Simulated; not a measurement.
The relaxed structure here is a generated cell of ScPd: the first start was made by a random draw of sites in a space group, and the end was not matched to a known phase here, so it may be hypothetical.

One stationary structure of ScPd. Space group P6₃/mmc (No. 194). Calculation: PBEsol (plane waves to 420 eV, PAW, scalar-relativistic).

```cif
data_Pd4Sc4
_chemical_formula_sum 'Pd4 Sc4'
_space_group_name_H-M_alt 'P 1'
_space_group_IT_number 1
_cell_length_a 4.69465
_cell_length_b 4.69465
_cell_length_c 9.66888
_cell_angle_alpha 90.000
_cell_angle_beta 90.000
_cell_angle_gamma 120.000
loop_
_space_group_symop_operation_xyz
  'x, y, z'
loop_
_atom_site_label
_atom_site_type_symbol
_atom_site_fract_x
_atom_site_fract_y
_atom_site_fract_z
_atom_site_occupancy
Pd1 Pd 0.00000 0.00000 0.25000 1
Pd2 Pd 0.00000 0.00000 0.75000 1
Pd3 Pd 0.33333 0.66667 0.25000 1
Pd4 Pd 0.66667 0.33333 0.75000 1
Sc1 Sc 0.66667 0.33333 0.25000 1
Sc2 Sc 0.33333 0.66667 0.75000 1
Sc3 Sc 0.00000 0.00000 0.00000 1
Sc4 Sc 0.00000 0.00000 0.50000 1
```

```yaml
volume_per_atom: 23.07 Å³
band_gap: zero (metallic)
Density of states at the Fermi level: about 0.97 states/eV/atom (0.05 eV Fermi–Dirac broadening, 12×12×5 k-mesh)
shortest_distances: Pd–Sc 2.42 Å; Pd–Pd 2.71 Å
k-mesh: 12×12×5
```

Band energies at high-symmetry points (eV from the Fermi level; labels of this space group; no spin-orbit coupling), from −5 eV up to 1.7 eV:

| point | energies |
|---|---|
| Γ | -4.94 -4.26 -4.26 -3.86 -3.86 -3.50 -3.50 -3.45 -3.45 -3.29 -2.85 -2.85 -2.78 -2.78 -2.66 -2.65 -2.33 -2.33 -2.15 -2.15 -1.78 -0.13 -0.13 0.38 0.49 0.49 0.71 0.92 0.92 1.08 1.08 1.18 |
| M | -4.88 -4.70 -4.69 -4.51 -4.34 -4.18 -4.04 -4.00 -3.97 -3.97 -3.94 -3.11 -2.88 -2.85 -2.55 -2.41 -2.38 -2.36 -2.15 -1.95 -1.87 -1.86 -0.96 -0.69 -0.31 0.09 0.09 0.24 0.62 1.26 1.35 1.43 1.48 1.63 |
| K | -4.84 -4.63 -4.63 -4.45 -4.45 -4.39 -4.39 -4.29 -4.20 -4.08 -4.08 -3.01 -3.00 -2.63 -2.13 -2.13 -1.76 -1.76 -1.50 -1.50 -1.38 -1.16 -1.16 -1.10 -1.10 -0.76 0.34 0.34 0.45 1.13 1.13 1.29 1.46 1.46 |
| A | -4.40 -4.40 -4.08 -4.08 -4.08 -4.08 -3.47 -3.47 -3.47 -3.47 -2.81 -2.81 -2.81 -2.81 -2.49 -2.49 -2.24 -2.24 -2.24 -2.24 -0.84 -0.84 0.19 0.19 0.19 0.19 1.00 1.00 1.00 1.00 1.15 1.15 |
| L | -4.73 -4.73 -4.36 -4.36 -4.28 -4.28 -4.19 -4.19 -3.96 -3.96 -3.79 -3.79 -2.85 -2.85 -2.53 -2.53 -2.37 -2.37 -2.07 -2.07 -1.87 -1.87 -0.87 -0.87 -0.18 -0.18 0.65 0.65 0.84 0.84 1.46 1.46 1.61 1.61 |
| H | -4.63 -4.63 -4.43 -4.43 -4.40 -4.40 -4.37 -4.37 -4.18 -4.18 -3.93 -3.93 -2.76 -2.76 -2.10 -2.10 -1.78 -1.78 -1.42 -1.42 -1.30 -1.30 -1.17 -1.17 -1.10 -1.10 0.49 0.49 1.07 1.07 1.31 1.31 1.44 1.44 |

No spin polarisation in the result.

The run could not lose the symmetry of its start, so the end can be a saddle point.

All atoms sit on sites fixed by symmetry, so only the cell could relax.
